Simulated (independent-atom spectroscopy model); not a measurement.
Calculated: angle-resolved photoelectron peak ratio of a uniform film on a substrate, with effective attenuation lengths from TPP-2M inelastic mean free paths (nominal band gaps) corrected for elastic scattering by the single-scattering albedo, Dirac-Hartree-Slater cross sections, magic-angle geometry in the dipole approximation. Angles are from the surface normal. Film V (5.85 g/cm³) on GaAs (5.32 g/cm³), photon energy 5414.7 eV, peaks V 2s (film) and As 2p3/2 (substrate).

Attenuation lengths: 6.13 nm for the film peak in the film, 5.34 nm for the substrate peak in the film and 6.23 nm in the substrate.

Problem. The model is R = R∞·[1 − exp(−d/(L_f cos θ))]/exp(−d/(L_s cos θ)), with L_f and L_s the lengths of the film and substrate peaks in the film, and R∞ = 1.005 the ratio of the two bulk signals. How thick is the film?

| emission angle (°) | film/substrate ratio |
| --- | --- |
| 0 | 1.48 |
| 10 | 1.51 |
| 20 | 1.63 |
| 30 | 1.87 |
| 40 | 2.32 |
| 45 | 2.68 |
| 50 | 3.22 |
| 55 | 4.07 |

Solution. d = 5.1 nm. At normal emission 1 − exp(−d/L_f) = 0.565 and exp(−d/L_s) = 0.385, which gives R ≈ 1.48.
